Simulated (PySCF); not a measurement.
A molecule has these computed properties:

| Quantity | Result |
|---|---|
| highest occupied level (B3LYP/def2-TZVP, PySCF; gas phase, geometry B3LYP-D3(BJ)/def2-SVP) | -8.53 eV |
| mean static polarisability (B3LYP/def2-TZVP, PySCF; gas phase, geometry B3LYP-D3(BJ)/def2-SVP) | 41.3 bohr³ |
| orbital gap (PBE/def2-TZVP, PySCF; gas phase, geometry B3LYP-D3(BJ)/def2-SVP) | 6.01 eV |
| highest occupied level (PBE/def2-TZVP, PySCF; gas phase, geometry B3LYP-D3(BJ)/def2-SVP) | -7.36 eV |
| dipole moment (PBE/def2-TZVP, PySCF; gas phase, geometry B3LYP-D3(BJ)/def2-SVP) | 6.21 D |
| mean static polarisability (PBE/def2-TZVP, PySCF; gas phase, geometry B3LYP-D3(BJ)/def2-SVP) | 43.4 bohr³ |
| dipole moment (B3LYP/def2-TZVP, PySCF; gas phase, geometry B3LYP-D3(BJ)/def2-SVP) | 6.29 D |
| orbital gap (B3LYP/def2-TZVP, PySCF; gas phase, geometry B3LYP-D3(BJ)/def2-SVP) | 7.63 eV |

Identify it.
A. H3AlClF2N (SMILES N.[F][Al]([F])[Cl])
B. C2H7AlOS (SMILES C[S][Al]([CH3])[OH])
C. C2H6BFO (SMILES COB(C)F)
D. CH6MoN2OS (SMILES C[O][Mo](=[NH])(=[NH])[SH])

A, H3AlClF2N (SMILES N.[F][Al]([F])[Cl]). The others differ: C2H7AlOS (SMILES C[S][Al]([CH3])[OH]) has highest occupied level -5.66 eV (PBE/def2-TZVP, PySCF; gas phase, geometry TPSSh-D3(BJ)/def2-SVP) and orbital gap 4.73 eV (PBE/def2-TZVP, PySCF; gas phase, geometry TPSSh-D3(BJ)/def2-SVP); C2H6BFO (SMILES COB(C)F) has orbital gap 7.26 eV (PBE/def2-TZVP, PySCF; gas phase, geometry r2SCAN-D4/def2-SVP) and orbital gap 9.19 eV (B3LYP/def2-TZVP, PySCF; gas phase, geometry r2SCAN-D4/def2-SVP); CH6MoN2OS (SMILES C[O][Mo](=[NH])(=[NH])[SH]) has orbital gap 3.62 eV (PBE/def2-TZVP, PySCF; gas phase, geometry PBE0-D3(BJ)/def2-SVP) and highest occupied level -5.96 eV (PBE/def2-TZVP, PySCF; gas phase, geometry PBE0-D3(BJ)/def2-SVP).
